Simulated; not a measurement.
An input:

Input:
```yaml
crystal:
  lattice:
    - [0.0, 2.736061699, 2.736061699]
    - [2.736061699, 0.0, 2.736061699]
    - [2.736061699, 2.736061699, 0.0]
  atoms:
    - { symbol: Mg, position: [0.5, 0.5, 0.5] }
    - { symbol: Se, position: [0.0, 0.0, 0.0] }
kpoints:
  mp_grid: { grid: [9, 9, 9] }
  band_path:
    path:
      - [[0.0, 0.0, 0.0], [0.5, 0.0, 0.5], [0.625, 0.25, 0.625]]  # Γ-X-U
      - [[0.375, 0.375, 0.75], [0.0, 0.0, 0.0], [0.5, 0.5, 0.5], [0.5, 0.25, 0.75], [0.5, 0.0, 0.5]]  # K-Γ-L-W-X
      - [VBM, CBM]
    npoints: 18
hamiltonian:
  xc: r2scan
  pseudopotentials: { kind: paw }
scf:
  n_extra_bands: 8
  convergence: { dr2_threshold: 0.0000000001 }
  occupations: { method: fixed }
checkpoint: { write: static.run }
output:
  forces: true
  stress: true
  eigenvalues: true
  cutoff_correction: 700 eV
  dos:
    e_range: [-15.0, 12.0]
    de: 0.05
    nscf_kmesh: { grid: [13, 13, 13] }
    projected: { site_lists: { cell: [Mg, Se] } }
```

Q: How many symmetry operations and irreducible k-points will the run report?

A: 48 operations, 35 of 729 k-points.

Q: With a cutoff of 500 eV, how many plane waves at Γ?

A: 1037.

It took very roughly 27 core-seconds on shared server cores.

Space group Fm-3m (rock salt). The r²SCAN relaxation started from a hypothetical monoclinic tenorite-type cell (C2/c) and ended at rock salt. The volume moved by -30 % from the start of the relaxation.

Potentials: the later of the program's two PAW sets.

The program is a plane-wave DFT code.
